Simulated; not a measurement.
ZrSi in space group Cmcm (No. 63; Zr on 4c, Si on 4c) is relaxed with DFT-PBE with PAW potentials. What lattice parameters of the conventional cell result?

a = 3.773 Å, b = 9.960 Å, c = 3.770 Å.

Give the free coordinates with the occupied sites.

In one choice of origin and axes:

```csv
atom,site,symmetry,x,y,z
Zr,4c,m2m,0.0000,0.6451,0.2500
Si,4c,m2m,0.0000,0.0786,0.7500
```

Is it a metal or does it have a gap at this level?

No gap at this level.

The workflow started from an entry of the Crystallography Open Database (COD), which files this formula under 2 space groups. Whether it is the stable phase at ambient conditions was not checked. The PBE relaxation kept the symmetry of its start; whether a distortion lowers the energy is not shown. The run is not spin-polarised. Spin–orbit coupling is left out wherever it is not named.

Potentials: the later of the program's two PAW sets.
